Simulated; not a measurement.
Consider the following.

NaHO:
```
CELL_PARAMETERS angstrom
      3.40358     0.00000     0.00000
      0.00000     3.37285     0.00000
     -1.61465     0.00000     5.43305
ATOMIC_POSITIONS crystal
  Na 0.66573 0.25000 0.81844
  Na 0.33427 0.75000 0.18156
  H  0.96803 0.25000 0.42060
  H  0.03197 0.75000 0.57940
  O  0.14190 0.75000 0.75802
  O  0.85810 0.25000 0.24198
```

This is the PBEsol-relaxed structure.

All from the unnamed program at the PBEsol level (PAW), unless another level is named. Estimate the formation energy from the elements (no fitted shifts).

-1.33 eV/atom.

And the HSE06 gap on the PBEsol cell?

4.84 eV.

Give the conduction-band minimum.

at Γ.

Space group P2_1/m. The first step of the workflow began from a Materials Project structure, measured or hypothetical; the Crystallography Open Database files this formula in space group No. 11, but the cells were not matched. Whether it is the stable phase at ambient conditions was not checked. The PBEsol relaxation kept the symmetry of its start; its stability against distortions is not shown here. The references are the lowest solids computed at this level, not always the standard phases (solids in place of the gases).

Potentials: the later of the program's two PAW sets.
